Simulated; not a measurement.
**MoN₄Si₂ as a free-standing sheet: computed properties**

MoN$_{4}$Si$_{2}$:
```
CELL_PARAMETERS angstrom
      2.90947     0.00000     0.00000
     -1.45473     2.51967     0.00000
      0.00000     0.00000    40.00000
ATOMIC_POSITIONS crystal
  N  0.33333 0.66667 0.41245
  Si 0.66667 0.33333 0.42515
  N  0.66667 0.33333 0.46885
  Mo 0.00000 0.00000 0.50000
  N  0.66667 0.33333 0.53115
  Si 0.66667 0.33333 0.57485
  N  0.33333 0.66667 0.58755
```
The layer is periodic in x and y and isolated along z.

Method: DFT-PBE with PAW potentials. Lattice and atoms are relaxed at this level; other levels are named.

Structure:

```
Quantity                                    Result
-------------------------------------  -----------
In-plane lattice                       a = 2.909 Å
Distance between the outermost nuclei       7.00 Å
```

Electronic structure:

```
Quantity                                                                                         Value
--------------------------------------------------------------------  --------------------------------
Band gap                                                                            1.73 eV (indirect)
Valence-band maximum                                                                              at Γ
Conduction-band minimum                                                                           at K
Ionisation potential (Kohn–Sham)                                                               5.35 eV
Electron affinity (Kohn–Sham)                                                                  3.62 eV
Electron effective mass, in the valley at K                                                    0.42 mₑ
Hole effective mass, in the valley at Γ                                                         1.7 mₑ
Electron effective mass with spin–orbit coupling, in the valley at K  band 1: 0.40 mₑ; band 2: 0.44 mₑ
Hole effective mass with spin–orbit coupling, in the valley at Γ                                1.7 mₑ
Gap with spin–orbit coupling                                                                   1.73 eV
```

Space group P-6m2 (MA2Z4 (prismatic core, outer Z over the empty site)-type). The layer was typed in or built on a layer type; whether it exists free-standing was not checked. Symmetry was held in the PBE relaxation; its stability against distortions is not shown here. The run is not spin-polarised. Spin–orbit coupling is left out wherever it is not named.

Potentials: the earlier of the program's two PAW sets.
